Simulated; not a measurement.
A starting guess for Ga₂O₃:

```
CELL_PARAMETERS angstrom
      6.10700     1.51850     0.00000
     -6.10700     1.51850     0.00000
     -1.38596     0.00000     5.62991
ATOMIC_POSITIONS crystal
  Ga 0.09050 0.90950 0.79460
  Ga 0.90950 0.09050 0.20540
  Ga 0.65870 0.34130 0.31400
  Ga 0.34130 0.65870 0.68600
  O  0.16450 0.83550 0.10980
  O  0.83550 0.16450 0.89020
  O  0.17330 0.82670 0.56320
  O  0.82670 0.17330 0.43680
  O  0.49590 0.50410 0.25660
  O  0.50410 0.49590 0.74340
```

Q: What pressure and largest force component does DFT-r²SCAN with PAW potentials find here?

A: 1.3 GPa and 0.11 eV/Å.

Q: Cell and atoms are relaxed under the start's symmetry. What changes?

A: The volume grows by 0.6 % and the energy changes by 0 meV/atom; space group C2/m. Structure at the end of this relaxation, on an 8×8×4 k-mesh:
```
CELL_PARAMETERS angstrom
      6.12786     1.51983     0.00194
     -6.12786     1.51983    -0.00194
     -1.38891     0.00000     5.64019
ATOMIC_POSITIONS crystal
  Ga 0.09045 0.90955 0.79459
  Ga 0.90955 0.09045 0.20541
  Ga 0.65880 0.34120 0.31427
  Ga 0.34120 0.65880 0.68573
  O  0.16416 0.83584 0.10906
  O  0.83584 0.16416 0.89094
  O  0.17336 0.82664 0.56354
  O  0.82664 0.17336 0.43646
  O  0.49631 0.50369 0.25626
  O  0.50369 0.49631 0.74374
```

Symmetry was held in the r²SCAN relaxation.

Potentials: the later of the program's two PAW sets.
